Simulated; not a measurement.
## A decomposition energy, worked out: ScS4

All numbers below come from an electronic-structure code, DFT PBE, scalar-relativistic, plane waves, PAW. All cells share a 420 eV cutoff and Γ-centred k meshes spaced at most about 0.3 Å⁻¹ (about 0.25 or finer for metals, 2π included). No spin polarisation.

The zero of energy is the elements' standard structures at the same level; no fitted shifts are applied.

All energies are static (0 K, no zero-point motion). Weakly bound directions are ill-defined at this level, which has no dispersion term (ScS4 I4/mmm). In ScS4 I4/mmm an odd number of electrons in the primitive cell allows no gap without spin; a larger cell or a magnetic state could open one. A magnetic state wasn't ruled out in cells without spin, among them ScS4 I4/mmm. The reference form of S is held partly by dispersion forces, which this level lacks.

A trial structure of ScS4 (reached from: NaGa4 type (I4/mmm); relaxed: space group I4/mmm (No. 139), a = 3.389 Å, c = 17.836 Å) has a formation energy of -0.466 eV/atom. It holds S–S nets (shortest 2.40 Å). At its composition the lowest mixture among the elements and 2 reference phases computed alike (others may be missing) consists of these:

```csv
phase,source,ΔE_f (eV/atom)
S (solid),element,-0.001
Sc2S3 (Fddd),Materials Project,-1.936
```

The lowest database cell of S (-0.001) lies slightly below the reference, hence the non-zero entry.

Problem. Write the balanced decomposition and find its energy per atom, per formula unit and per mole of formula units.

Solution. Balancing Sc and S gives 2 ScS4 → 5 S + Sc2S3. The left side holds 10 atoms, and the products take 5/10 (S) and 5/10 (Sc2S3) of them. The mixture therefore lies at 5/10 × (-0.001) + 5/10 × (-1.936) = -0.969 eV/atom. The reaction energy is -0.969 − (-0.466) = -0.503 eV/atom. Times 5 atoms that is -2.515 eV per ScS4, and times 96.485 it is -243 kJ per mole of ScS4. Decomposition is downhill, so the trial structure is unstable against this mixture.
